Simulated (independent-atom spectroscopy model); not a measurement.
# Electron backscattering and penetration of Sm₂SeO₂

Material: Sm₂SeO₂, density 7.447 g/cm³ (from a cell in the Crystallography Open Database). Monte Carlo simulation with 6000 electron tracks, free-atom Dirac elastic cross sections and the Joy-Luo stopping power; no straggling, secondaries or channelling.

Beam tilt 0° from the normal.

| beam (keV) | backscatter coefficient | mean exit energy / beam energy | depth holding 99 % of tracks (nm) | median deposition depth (nm) | radius holding 90 % of exits (nm) |
| --- | --- | --- | --- | --- | --- |
| 7 | 0.38 | 0.73 | 250 | 73 | 120 |
| 25 | 0.40 | 0.74 | 1800 | 540 | 990 |
| 50 | 0.42 | 0.74 | 5600 | 1700 | 3100 |

Run: 2.5 s of CPU time on 1 thread of Intel(R) Xeon(R) Processor @ 2.60GHz (shared host), peak memory 0.87 GiB.
